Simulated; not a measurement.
FSi:
```
CELL_PARAMETERS angstrom
      3.96664     0.00000     0.00000
     -1.98332     3.43521     0.00000
      0.00000     0.00000    34.00000
ATOMIC_POSITIONS crystal
  Si 0.33333 0.66667 0.48970
  Si 0.66667 0.33333 0.51030
  F  0.33333 0.66667 0.44181
  F  0.66667 0.33333 0.55819
```
Free-standing layer in the xy plane with vacuum along z and no interaction between images.

In-plane strain on the PBE-relaxed layer, atoms relaxed; the unnamed program at the PBE level (PAW). Band edges on the k-mesh, from the upper vacuum level. Strained cells keep their symmetry and size, so buckling under compression is not allowed; words on stability below refer to the unstrained layer.

```json
[
 {"strain x / y (%)": "-4 / -4", "ΔE (meV/atom)": "23.2", "tension xx (N/m)": "-2.94", "tension yy (N/m)": "-2.94", "thickness (Å)": "4.01", "VBM (eV)": "-6.30", "CBM (eV)": "-5.92"},
 {"strain x / y (%)": "-2 / -2", "ΔE (meV/atom)": "5.6", "tension xx (N/m)": "-1.36", "tension yy (N/m)": "-1.36", "thickness (Å)": "3.98", "VBM (eV)": "-6.39", "CBM (eV)": "-5.82"},
 {"strain x / y (%)": "-1 / 0", "ΔE (meV/atom)": "0.6", "tension xx (N/m)": "-0.53", "tension yy (N/m)": "-0.12", "thickness (Å)": "3.96", "VBM (eV)": "-6.40", "CBM (eV)": "-5.77"},
 {"strain x / y (%)": "0 / 0", "ΔE (meV/atom)": "0.0", "tension xx (N/m)": "0.00", "tension yy (N/m)": "0.00", "thickness (Å)": "3.96", "VBM (eV)": "-6.44", "CBM (eV)": "-5.76"},
 {"strain x / y (%)": "1 / 0", "ΔE (meV/atom)": "0.5", "tension xx (N/m)": "0.50", "tension yy (N/m)": "0.11", "thickness (Å)": "3.95", "VBM (eV)": "-6.42", "CBM (eV)": "-5.75"},
 {"strain x / y (%)": "2 / 2", "ΔE (meV/atom)": "[?]", "tension xx (N/m)": "[?]", "tension yy (N/m)": "[?]", "thickness (Å)": "[?]", "VBM (eV)": "[?]", "CBM (eV)": "[?]"},
 {"strain x / y (%)": "4 / 4", "ΔE (meV/atom)": "[?]", "tension xx (N/m)": "[?]", "tension yy (N/m)": "[?]", "thickness (Å)": "[?]", "VBM (eV)": "[?]", "CBM (eV)": "[?]"}
]
```

### Question
What belongs in the gaps?

### Answer

- 4 / 4, ΔE (meV/atom): 19.2
- 4 / 4, tension xx (N/m): 2.07
- 4 / 4, tension yy (N/m): 2.07
- 4 / 4, thickness (Å): 3.91
- 4 / 4, VBM (eV): -6.46
- 4 / 4, CBM (eV): -5.75
- 2 / 2, ΔE (meV/atom): 5.0
- 2 / 2, tension xx (N/m): 1.14
- 2 / 2, tension yy (N/m): 1.14
- 2 / 2, thickness (Å): 3.93
- 2 / 2, VBM (eV): -6.47
- 2 / 2, CBM (eV): -5.74

Space group P-3m1 (capped honeycomb (chair)-type). The layer was typed in or built on a layer type; whether it exists free-standing was not checked. Symmetry was held in the PBE relaxation; whether a distortion lowers the energy is not shown.

Potentials: the earlier of the program's two PAW sets.
